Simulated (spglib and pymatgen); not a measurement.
```yaml
crystal:
  lattice:
    - [3.89994, 0.00000, 0.00000]
    - [-1.94997, 3.37745, 0.00000]
    - [0.00000, 0.00000, 4.81744]
  atoms:
    - { symbol: Fe, position: [0.33333, 0.66667, 0.67907] }
    - { symbol: Fe, position: [0.66667, 0.33333, 0.32093] }
    - { symbol: Fe, position: [0.00000, 0.00000, 0.50000] }
    - { symbol: Fe, position: [0.00000, 0.00000, 0.00000] }
    - { symbol: Si, position: [0.66667, 0.33333, 0.81882] }
    - { symbol: Si, position: [0.33333, 0.66667, 0.18118] }
```

Q: Convert this structure to an XYZ file.

A: 
```xyz
6
Lattice="3.8999 0.0000 0.0000 -1.9500 3.3774 0.0000 0.0000 0.0000 4.8174" Properties=species:S:1:pos:R:3 pbc="T T T"
Fe     0.0000     2.2516     3.2714
Fe     1.9500     1.1258     1.5461
Fe     0.0000     0.0000     2.4087
Fe     0.0000     0.0000     0.0000
Si     1.9500     1.1258     3.9446
Si     0.0000     2.2516     0.8728
```

Coordinates from mp-22787 of the Materials Project (computed, not measured). (spglib and pymatgen; tolerance 0.01 Å.)
